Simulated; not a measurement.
MgSiN$_{2}$:
```yaml
crystal:
  lattice:
    - [5.27600, 0.00000, 0.00000]
    - [0.00000, 6.47172, 0.00000]
    - [0.00000, 0.00000, 4.99385]
  atoms:
    - { symbol: N, position: [0.04833, 0.09561, 0.34697] }
    - { symbol: N, position: [0.95167, 0.90439, 0.84697] }
    - { symbol: N, position: [0.45167, 0.59561, 0.84697] }
    - { symbol: N, position: [0.54833, 0.40439, 0.34697] }
    - { symbol: N, position: [0.10886, 0.65546, 0.40985] }
    - { symbol: N, position: [0.89114, 0.34454, 0.90985] }
    - { symbol: N, position: [0.39114, 0.15546, 0.90985] }
    - { symbol: N, position: [0.60886, 0.84454, 0.40985] }
    - { symbol: Si, position: [0.07021, 0.12549, 0.99946] }
    - { symbol: Si, position: [0.92979, 0.87451, 0.49946] }
    - { symbol: Si, position: [0.42979, 0.62549, 0.49946] }
    - { symbol: Si, position: [0.57021, 0.37451, 0.99946] }
    - { symbol: Mg, position: [0.08405, 0.62275, 0.98772] }
    - { symbol: Mg, position: [0.91595, 0.37725, 0.48772] }
    - { symbol: Mg, position: [0.41595, 0.12275, 0.48772] }
    - { symbol: Mg, position: [0.58405, 0.87725, 0.98772] }
```

Tensor components refer to the Cartesian frame of this cell.

Question: Give the proper piezoelectric stress tensor with relaxed ions from PBEsol (plane waves, PAW).

Answer: In C/m², rows x, y, z, Voigt columns; mesh uncertainty up to 0.00.
```
 0.00   0.00   0.00   0.00  -0.46   0.00
 0.00   0.00   0.00  -0.33   0.00   0.00
-0.57  -0.80   1.47   0.00   0.00   0.00
```

The elastic tensor of the same run (GPa):

```
 309   148  74.9   0.0   0.0   0.0
 148   302   116   0.0   0.0   0.0
74.9   116   318   0.0   0.0   0.0
 0.0   0.0   0.0   121   0.0   0.0
 0.0   0.0   0.0   0.0  84.3   0.0
 0.0   0.0   0.0   0.0   0.0   129
```

Question: Convert to strain constants d = e·S.

Answer: In pC/N:
```
 0.0   0.0   0.0   0.0  -5.5   0.0
 0.0   0.0   0.0  -2.7   0.0   0.0
-1.3  -4.5   6.6   0.0   0.0   0.0
```

Space group Pna2_1. The PBEsol relaxation kept the symmetry of its start; of distortions, only those at the zone centre were tested.

Potentials: the later of the program's two PAW sets.
